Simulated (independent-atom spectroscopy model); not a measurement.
Simulated: angle-resolved photoelectron peak ratio of a uniform film on a substrate, with effective attenuation lengths from TPP-2M inelastic mean free paths (nominal band gaps) corrected for elastic scattering by the single-scattering albedo, Dirac-Hartree-Slater cross sections, magic-angle geometry in the dipole approximation. Angles are from the surface normal. Film ZnSe (5.18 g/cm³) on Al₂O₃ (3.95 g/cm³), photon energy 9251.7 eV, peaks Se 2s (film) and Al 1s (substrate).

Attenuation lengths: 9.50 nm for the film peak in the film, 9.60 nm for the substrate peak in the film and 12.7 nm in the substrate.

Question: The model is R = R∞·[1 − exp(−d/(L_f cos θ))]/exp(−d/(L_s cos θ)), with L_f and L_s the lengths of the film and substrate peaks in the film, and R∞ = 0.7367 the ratio of the two bulk signals. How thick is the film?

```
emission angle (°)  film/substrate ratio
                 0                0.0991
                10                 0.101
                20                 0.106
                30                 0.116
                40                 0.132
                45                 0.144
                50                 0.160
                55                 0.181
```

Answer: d = 1.2 nm. At normal emission 1 − exp(−d/L_f) = 0.119 and exp(−d/L_s) = 0.882, which gives R ≈ 0.0991.
